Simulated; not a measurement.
The slice is one period of a (0001) plane through atoms; its size isn't given.

Calculation: PBEsol (plane waves to 420 eV, PAW, scalar-relativistic). Inside the PAW spheres the values are not all-electron values, and peaks at nuclei hang on which shells count as valence.

```
|@@%*+-:.   .:-+*%@|
|%%#*=-.     .-=*#%|
|##*+-:.     .:-+*#|
|++=-:.       .:-=+|
|=--:..       ..:--|
|::...         ...:|
|...             ..|
|                  |
|        ...       |
|     ...:::...    |
|    ..:-----:..   |
|    .:-=+++=-:.   |
|   .:-+*###*+-:.  |
|   .-=*#%%%#*=-.  |
|  .:-+*%@@@%*+-:. |
|  .:-+#%@@@%#+-:. |
|  .:-+*%@@@%*+-:. |
|   .-=*#%%%#*=-.  |
|   .:-+*###*+-:.  |
|    .:-=+++=-:.   |
|    ..:--=--:..   |
|     ...:::...    |
|       .....      |
|                  |
|..               .|
|::...         ...:|
|---:..       ..:--|
|++=-:.       .:-=+|
|##*+-:.     .:-+*#|
|%%#*=-.     .-=*#%|
|@@%*+-:.   .:-+*%@|
|@@%#+-:.   .:-+#%@|
```
Scale: ten equal steps from -0.63 (start of ' ') to 1.85 (end of '@'), in the order ' .:-=+*#%@'. Values: log₁₀ of the valence density in e/Å³. The map has 18 points along u (one character each, u = 0 at the left) and 32 along v (v = 0 in the bottom row). The scale is logarithmic, as a density can span decades between atoms and voids.

```
|xxxx%:  :=:  :%xxx|
|xxxx+.  :=:  .+xxx|
|xxx#-.  -+-  .-#xx|
|@%*-.  .+*+.  .-*%|
|--:.  .-*#*-.  .:-|
|.    .-+###+-.    |
|   .:-=+===+=-:.  |
|.::-=--:...:--=-::|
|++++-:       :-+++|
|%%*-.         .-*%|
|@#=.  .:---:.  .=#|
|%*:  .-*%@%*-.  :*|
|*=. .-#xxxxx#-. .=|
|+-  :+xxxxxxx+:  -|
|=:  :#xxxxxxx#:  :|
|=:  -@xxxxxxx@-  :|
|=:  :%xxxxxxx%:  :|
|=:  .+xxxxxxx+.  :|
|+-  .-#xxxxx#-.  -|
|*+.  .-*%@%*-.  .+|
|#*-.  .:---:.  .-*|
|##+-.    .    .-+#|
|==+=-:.     .:-=+=|
|..:--=-::.::-=--:.|
|    :-+++++++-:   |
|     .-*%%%*-.    |
|--:.  .=#@#=.  .:-|
|@%*-.  :*%*:  .-*%|
|xxx#-. .=*=. .-#xx|
|xxxx+:  -+-  :+xxx|
|xxxx#:  :=:  :#xxx|
|xxxx@-  :=:  -@xxx|
```
Scale: ten equal steps from 0.17 (start of ' ') to 0.30 (end of '@'), in the order ' .:-=+*#%@'. Values: electron localisation function (ELF). The map has 18 points along u (one character each, u = 0 at the left) and 32 along v (v = 0 in the bottom row). Points within 0.5 Å of a nucleus are blanked (x), as the pseudised field means little there.

Problem. Which relaxed crystal do these maps come from?
A. Cu (space group P6_3/mmc)
B. GaN (NiAs type)
C. PbTe (NiAs type)

Solution. A, Cu (space group P6_3/mmc). Atoms on the slice: Cu at (0.00, 0.00); Cu at (0.50, 0.50)

All were relaxed with their symmetry unable to fall. At this level the bands of PbTe touch or barely overlap. Cu is run without spin polarisation. GaN was placed on the given prototype; in this space group it isn't among the measured cells at hand, so whether it has been observed is unchecked; the measured ambient cells at hand have space group No. 186 or 216. Spin-orbit coupling is left out. The relaxation of PbTe began in Pnma and ended in this group. This structure of Cu comes from the Materials Project and wasn't matched to a measured cell, so whether it has been observed is unchecked; the measured ambient cells at hand have space group No. 225. This structure of PbTe comes from the Materials Project and wasn't matched to a measured cell, so whether it has been observed is unchecked; the measured ambient cells at hand have space group No. 225.
